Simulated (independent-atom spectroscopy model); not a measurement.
Simulated: specular X-ray reflectivity by Parratt recursion with Névot-Croce roughness and Henke factors; no beam divergence or background; θ is the grazing angle of incidence, not 2θ. Photon energy 6930.3 eV (λ = 1.7890 Å).

Problem. A film of Ta lies on Si (density 2.33 g/cm³, roughness 0.32 nm). What thickness, density and surface roughness give this curve?

(θ (°), log₁₀ R): (0.080, -0.01), (0.110, -0.02), (0.140, -0.02), (0.170, -0.03), (0.200, -0.03), (0.230, -0.04), (0.260, -0.04), (0.290, -0.05), (0.320, -0.06), (0.350, -0.06), (0.380, -0.07), (0.410, -0.08), (0.440, -0.10), (0.470, -0.11), (0.500, -0.13), (0.530, -0.17), (0.560, -0.22), (0.590, -0.34), (0.620, -0.54), (0.650, -0.79), (0.680, -0.87), (0.710, -1.13), (0.740, -1.17), (0.770, -1.22), (0.800, -1.57), (0.830, -1.45), (0.860, -1.45), (0.890, -1.84), (0.920, -1.80), (0.950, -1.62), (0.980, -1.89), (1.010, -2.24), (1.040, -1.90), (1.070, -1.88), (1.100, -2.29), (1.130, -2.41), (1.160, -2.05), (1.190, -2.11), (1.220, -2.60), (1.250, -2.58)

Solution. The curve was made with thickness 38 nm, density 16.51 g/cm³ and roughness 0.2 nm. In a fit the fringe spacing fixes the thickness, the fringe contrast, and the critical angle where the film's is the higher one, the density, and the decay at high angle the roughness.
